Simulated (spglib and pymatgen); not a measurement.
Space group P6₃/mmc (No. 194); a = b = 2.907 Å, c = 7.473 Å, α = β = 90.00°, γ = 120.00°

| atom | site | symmetry | x | y | z |
|---|---|---|---|---|---|
| Re | 2c | -6m2 | 0.3333 | 0.6667 | 0.2500 |
| B | 4f | 3m. | 0.6667 | 0.3333 | 0.0478 |

### Question
How many optical modes are there at Γ, of which symmetry, and which show in IR and Raman spectra?

### Answer
Point group 6/mmm, 6 atoms in the primitive cell, 18 modes. Γ = A1g + 2B1g + E1g + 2E2g + 2A2u + B2u + 2E1u + E2u. Acoustic: A2u + E1u. IR active: A2u + E1u. Raman active: A1g + E1g + 2E2g. Silent: 2B1g + B2u + E2u. (Labels as in phonopy's character tables, standard setting.)

The structure is the DFT-relaxed one (GGA, GGA+U or r2SCAN) of Materials Project entry mp-1773. By spglib and pymatgen, symprec 0.01 Å.
